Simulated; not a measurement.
ZrSiO₄ (zircon type, space group I4_1/amd)

```yaml
crystal:
  lattice:
    - [-3.31185, 3.31185, 2.99429]
    - [3.31185, -3.31185, 2.99429]
    - [3.31185, 3.31185, -2.99429]
  atoms:
    - { symbol: O, position: [0.13688, 0.32091, 0.81597] }
    - { symbol: O, position: [0.61312, 0.92909, 0.68403] }
    - { symbol: O, position: [0.24507, 0.92909, 0.31597] }
    - { symbol: O, position: [0.50493, 0.32091, 0.18403] }
    - { symbol: O, position: [0.67909, 0.86312, 0.18403] }
    - { symbol: O, position: [0.07091, 0.75493, 0.68403] }
    - { symbol: O, position: [0.07091, 0.38688, 0.31597] }
    - { symbol: O, position: [0.67909, 0.49507, 0.81597] }
    - { symbol: Si, position: [0.50000, 0.50000, 0.00000] }
    - { symbol: Si, position: [0.25000, 0.75000, 0.50000] }
    - { symbol: Zr, position: [0.75000, 0.25000, 0.50000] }
    - { symbol: Zr, position: [0.00000, 0.00000, 0.00000] }
```

E(V) scan at fixed shape, V₀ the volume above. The atoms relax within the cell's symmetry.

Level of theory: r2SCAN (plane waves to 500 eV, PAW, scalar-relativistic). k mesh 6×6×6 (Γ-centred), Fermi-Dirac smearing 0.05 eV. The energy includes the smearing's −TS. Compression counts positive. ZrSiO4 is run without spin polarisation. ZrSiO4 was relaxed with its symmetry unable to fall. ΔE is measured from the relaxed starting cell.

Task: Give the computed ΔE (kJ/mol of atoms) and P (GPa) at V/V₀ = 0.840, 0.867, 0.920, 1.027, 1.080.

Result: 
```json
[
 {"V/V₀": "0.840", "ΔE (kJ/mol of atoms)": "26.39", "P (GPa)": "58.4"},
 {"V/V₀": "0.867", "ΔE (kJ/mol of atoms)": "17.35", "P (GPa)": "44.8"},
 {"V/V₀": "0.920", "ΔE (kJ/mol of atoms)": "5.62", "P (GPa)": "23.0"},
 {"V/V₀": "1.027", "ΔE (kJ/mol of atoms)": "0.51", "P (GPa)": "-5.7"},
 {"V/V₀": "1.080", "ΔE (kJ/mol of atoms)": "4.20", "P (GPa)": "-14.8"}
]
```

(A scan under strain: stresses follow from slopes of the energy per volume, elastic moduli from its curvatures.)
